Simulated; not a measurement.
KNbO3 in space group P4mm (No. 99; Nb on 1b, K on 1a, O on 1b, O on 2c) under volume change, DFT-LDA with PAW potentials, shape and atoms relaxed at each volume.

```
V (Å³/atom)  E − E(relaxed) (meV/atom)  P (GPa)
-----------  -------------------------  -------
11.300                            69.9    22.27
11.672                            28.7    13.37
12.045                             6.6     5.92
12.418                             0.0     0.00
12.790                             5.4    -4.36
13.163                            19.1    -7.14
13.535                            36.8    -7.88
```

What does a third-order Birch–Murnaghan fit give for V₀, B₀ and B′?

V₀ = 12.42 Å³/atom, B₀ = 154 GPa, B′ = 9.8.

This is a known high-temperature phase of the composition, computed here at zero pressure and temperature. The cell was relaxed with LDA under the symmetry of its start. At this level the phase is dynamically unstable (imaginary phonons). The run is not spin-polarised.

Potentials: the later of the program's two PAW sets.
